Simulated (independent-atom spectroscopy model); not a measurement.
X-ray reflectivity of GaP / SiO₂ / SiC

Calculated: specular X-ray reflectivity by Parratt recursion with Névot-Croce roughness and Henke factors; no beam divergence or background; θ is the grazing angle of incidence, not 2θ. Photon energy 8047.8 eV; layers from the top.

```
layer  density (g/cm³)  thickness (nm)  roughness of its top (nm)
  GaP             3.61            25.3                       0.37
 SiO₂             1.99            5.43                       0.98
  SiC             3.21       substrate                        0.4
```

```tsv
θ (°)	log₁₀ R
0.08	-0.01
0.11	-0.01
0.14	-0.02
0.17	-0.02
0.2	-0.03
0.23	-0.05
0.26	-0.51
0.29	-0.50
0.32	-2.02
0.35	-1.20
0.38	-1.15
0.41	-1.69
0.44	-3.06
0.47	-1.91
0.5	-1.77
0.53	-2.08
0.56	-2.98
0.59	-2.81
0.62	-2.40
0.65	-2.46
0.68	-2.86
0.71	-3.28
0.74	-3.02
0.77	-2.94
0.8	-3.14
0.83	-3.39
0.86	-3.29
0.89	-3.23
0.92	-3.42
0.95	-3.81
0.98	-3.68
1.01	-3.42
1.04	-3.44
1.07	-3.79
1.1	-4.35
1.13	-3.90
1.16	-3.63
1.19	-3.69
1.22	-4.11
1.25	-4.63
1.28	-4.11
1.31	-3.89
1.34	-4.01
1.37	-4.45
1.4	-4.71
1.43	-4.30
1.46	-4.17
1.49	-4.36
1.52	-4.79
1.55	-4.75
1.58	-4.45
1.61	-4.44
1.64	-4.72
1.67	-5.08
1.7	-4.81
1.73	-4.61
1.76	-4.69
1.79	-5.07
1.82	-5.29
1.85	-4.92
```

The reflectivity stays below one half from 0.26° on. Away from its ends the grid shows 12 minima deeper than 0.02 in log₁₀ R, and log₁₀ R is -4.9 at 1.85°.
